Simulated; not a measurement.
Relaxed-ion elastic tensor of TiPbO₃ (cubic perovskite, Pm-3m) in GPa (Voigt order), the unnamed program at the PBE level (PAW); density 8.06 g/cm³, 12.48 Å³ per atom.

```
 282   119   119   0.0   0.0   0.0
 119   282   119   0.0   0.0   0.0
 119   119   282   0.0   0.0   0.0
 0.0   0.0   0.0  97.7   0.0   0.0
 0.0   0.0   0.0   0.0  97.7   0.0
 0.0   0.0   0.0   0.0   0.0  97.7
```

Problem. Is the crystal mechanically stable?

Solution. Yes: the smallest eigenvalue of C is 97.7 GPa.

Problem. Work out the Voigt, Reuss and Hill averages.

Solution. K_V = 173, K_R = 173, K_H = 173; G_V = 91.3, G_R = 90.6, G_H = 90.9 GPa.

Problem. Give Young's modulus, Poisson's ratio, Pugh's ratio and the universal anisotropy index.

Solution. E = 9KG/(3K + G) = 232 GPa; ν = 0.28; K/G = 1.90 (ductile by the Pugh limit of 1.75); A_U = 5G_V/G_R + K_V/K_R − 6 = 0.04.

Problem. Estimate the sound speeds and the Debye temperature.

Solution. v_l = √((K + 4G/3)/ρ) = 6040 m/s, v_t = √(G/ρ) = 3360 m/s, mean 3740 m/s; Θ = (h/k)(3n/4πV)^(1/3) v_m = 480 K.

Problem. Give the Zener ratio and Young's modulus along [100], [110] and [111].

Solution. A = 2C44/(C11 − C12) = 1.20; 1/E = S11 − 2(S11 − S12 − S44/2)Γ with Γ = 0, 1/4, 1/3 gives 212, 237, 247 GPa.

This is a known high-temperature phase of the composition, computed here at zero pressure and temperature. Symmetry was held in the PBE relaxation. At this level the phase is dynamically unstable (imaginary phonons). No spin polarisation was allowed. Spin–orbit coupling is left out wherever it is not named.

Potentials: the later of the program's two PAW sets.
